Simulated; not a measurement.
HgO in space group Pnma (No. 62; Hg on 4c, O on 4c) under volume change, plane-wave PAW LDA, shape and atoms relaxed at each volume.

```csv
V (Å³/atom),E − E(relaxed) (meV/atom),P (GPa)
14.020,25.3,6.70
14.482,10.2,3.90
14.944,2.3,1.70
15.406,0.0,0.00
15.869,1.9,-1.30
16.331,7.1,-2.29
16.793,14.8,-3.02
```

**Question.** What does a third-order Birch–Murnaghan fit give for V₀, B₀ and B′?

**Answer.** V₀ = 15.41 Å³/atom, B₀ = 49.6 GPa, B′ = 7.8.

The workflow started from a Materials Project entry (that database holds measured and hypothetical structures alike); the Crystallography Open Database files this formula in space group No. 62, but the cells were not matched. Its standing as an ambient phase is unchecked. The LDA relaxation kept the symmetry of its start; its stability against distortions is not shown here. A crystal of weakly bound chains computed without a dispersion correction: the cell and the soft elastic constants depend strongly on that. Scalar-relativistic: spin–orbit coupling is off unless named, which matters more the heavier the elements.

Potentials: the later of the program's two PAW sets.
